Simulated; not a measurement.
BeSe (NiAs type, P6_3/mmc) at seven volumes, PBEsol in a plane-wave PAW code, shape and atoms relaxed at each. One row is withheld.

```json
[
 {"V (Å³/atom)": "13.140", "P (GPa)": "10.78", "gap on the k-mesh (eV)": "0.35"},
 {"V (Å³/atom)": "13.573", "P (GPa)": "?", "gap on the k-mesh (eV)": "?"},
 {"V (Å³/atom)": "14.007", "P (GPa)": "3.07", "gap on the k-mesh (eV)": "0.41"},
 {"V (Å³/atom)": "14.440", "P (GPa)": "0.00", "gap on the k-mesh (eV)": "0.44"},
 {"V (Å³/atom)": "14.873", "P (GPa)": "-2.65", "gap on the k-mesh (eV)": "0.46"},
 {"V (Å³/atom)": "15.306", "P (GPa)": "-4.93", "gap on the k-mesh (eV)": "0.48"},
 {"V (Å³/atom)": "15.739", "P (GPa)": "-6.90", "gap on the k-mesh (eV)": "0.49"}
]
```

### Question
Fit the shown pressures and predict the withheld one.

### Answer
Third-order Birch–Murnaghan: P = (3/2)B₀(x^(7/2) − x^(5/2))[1 + (3/4)(B′ − 4)(x − 1)] with x = (V₀/V)^(2/3). Least squares on the six rows gives V₀ = 14.440 Å³/atom, B₀ = 94.91 GPa, B′ = 3.94. At V = 13.573, x = 1.0421 and P = 6.64 GPa. The run itself gave 6.63 GPa.

### Question
Do the same for the gap.

### Answer
A parabola in y = ln(V/V₀) gives E_g = 0.44 + (0.8)y + (-2)y² eV; at y = -0.0619 that is 0.38 eV. The run gave 0.38 eV.

This is a known high-pressure phase of the composition, computed here without temperature, at the pressures in the table, all far below those at which it forms. The cell was relaxed with PBEsol under the symmetry of its start; its stability against distortions is not shown here. Spin–orbit coupling is left out wherever it is not named.

Potentials: the later of the program's two PAW sets.
